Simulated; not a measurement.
HfSi2 (C49 type, space group Cmcm)

```
HfSi2
1.0
    1.82509    -7.17553     0.00000
    1.82509     7.17553     0.00000
    0.00000     0.00000     3.63517
Si Hf
4 2
Direct
  0.94477   0.05523   0.75000
  0.05523   0.94477   0.25000
  0.24986   0.75014   0.75000
  0.75014   0.24986   0.25000
  0.60475   0.39525   0.75000
  0.39525   0.60475   0.25000
```

The slice is a (010) plane (indices of the conventional cell) through the point (0.605, 0.395, 0.750) (fractional), spanned by u = [001] and v = [110] in vectors of this cell: u (3.64 Å) and v (3.65 Å, at 90° to u). It covers one period; positions are fractions (u, v).

Level of theory: PBEsol (plane waves to 420 eV, PAW, scalar-relativistic). k mesh 13×13×13. Near the nuclei the fields are pseudised (PAW); where an atom keeps semicore shells as valence, they peak there. HfSi2 is run without spin polarisation. HfSi2 was relaxed with its symmetry unable to fall. Relaxed HfSi2 has the space group of a phase filed in the COD or a table of measured cells, and wasn't matched to it further. Spin-orbit coupling is left out, though Hf is heavy. The PAW data are the program's earlier set.

Three fields on this plane, each scaled to ten steps between its own extremes (0 low, 9 high; the total valence density on a logarithmic scale, the potential cut 8 eV below its top; x marks points blanked near nuclei; v = 0 in the bottom row):

Map A
```
|xxxxxxxx1000223220001xxxxxxx|
|xxxxxxxx1001233321001xxxxxxx|
|xxxxxxxx0012344432100xxxxxxx|
|xxxxxxx100234565432001xxxxxx|
|xxxxxx21113567776531112xxxxx|
|xxxxx2111356788876531112xxxx|
|xxxx111135789999987531111xxx|
|1100011357899999998753110001|
|000001357899xxxxx99875310000|
|00001346899xxxxxxx9986431000|
|0012346789xxxxxxxxx987643210|
|112345789xxxxxxxxxxx98754321|
|223456789xxxxxxxxxxx98765432|
|223456789xxxxxxxxxxx98765432|
|223456789xxxxxxxxxxx98765432|
|112345789xxxxxxxxxxx98754321|
|0012346789xxxxxxxxx987643210|
|00001346899xxxxxxx9986431000|
|000001357899xxxxx99875310000|
|1100011357899999998753110001|
|xxxx111135789999987531111xxx|
|xxxxx2111356788876531112xxxx|
|xxxxxx21113567776531112xxxxx|
|xxxxxxx100234565432001xxxxxx|
|xxxxxxxx0012344432100xxxxxxx|
|xxxxxxxx1001233321001xxxxxxx|
|xxxxxxxx1000223220001xxxxxxx|
|xxxxxxxx1000123210001xxxxxxx|
```

Map B
```
|xxxxxxxx0046899986400xxxxxxx|
|xxxxxxxx0047899987400xxxxxxx|
|xxxxxxxx0157899987510xxxxxxx|
|xxxxxxx003578999875300xxxxxx|
|xxxxxx00146788888764100xxxxx|
|xxxxx0002456677766542000xxxx|
|xxxx000244555555555442000xxx|
|0000012444432222234444210000|
|000134444321xxxxx12344443100|
|34455555420xxxxxxx0245555544|
|6667776531xxxxxxxxx135677766|
|888887652xxxxxxxxxxx24678888|
|999988642xxxxxxxxxxx24688999|
|999998642xxxxxxxxxxx24689999|
|999988642xxxxxxxxxxx24688999|
|888887652xxxxxxxxxxx24678888|
|6667776531xxxxxxxxx135677766|
|34455555420xxxxxxx0245555544|
|000134444321xxxxx12344443100|
|0000012444432222234444210000|
|xxxx000244555555555442000xxx|
|xxxxx0002456677766542000xxxx|
|xxxxxx00146788888764100xxxxx|
|xxxxxxx003578999875300xxxxxx|
|xxxxxxxx0157899987510xxxxxxx|
|xxxxxxxx0047899987400xxxxxxx|
|xxxxxxxx0046899986400xxxxxxx|
|xxxxxxxx0046899986400xxxxxxx|
```

Map C
```
|xxxxxxxx8420000000248xxxxxxx|
|xxxxxxxx7421000001247xxxxxxx|
|xxxxxxxx6321111111236xxxxxxx|
|xxxxxxx853222212222358xxxxxx|
|xxxxxx97533222222233579xxxxx|
|xxxxx9754433333333344579xxxx|
|xxxx875444444444444444578xxx|
|8776544444555555555444445677|
|443333344555xxxxx55544333334|
|11222334455xxxxxxx5544332221|
|0011223455xxxxxxxxx554322110|
|000112345xxxxxxxxxxx54321100|
|000112345xxxxxxxxxxx54321100|
|000112345xxxxxxxxxxx54321100|
|000112345xxxxxxxxxxx54321100|
|000112345xxxxxxxxxxx54321100|
|0011223455xxxxxxxxx554322110|
|11222334455xxxxxxx5544332221|
|443333344555xxxxx55544333334|
|8776544444555555555444445677|
|xxxx875444444444444444578xxx|
|xxxxx9754433333333344579xxxx|
|xxxxxx97533222222233579xxxxx|
|xxxxxxx853222212222358xxxxxx|
|xxxxxxxx6321111111236xxxxxxx|
|xxxxxxxx7421000001247xxxxxxx|
|xxxxxxxx8420000000248xxxxxxx|
|xxxxxxxx8420000000248xxxxxxx|
```

Task: Assign the maps to these fields: electron localisation function (ELF); valence electron density; electrostatic potential energy of an electron, from the cell's mean.

Result: A is the electron localisation function (ELF); B is the electrostatic potential energy of an electron, from the cell's mean; C is the valence electron density.
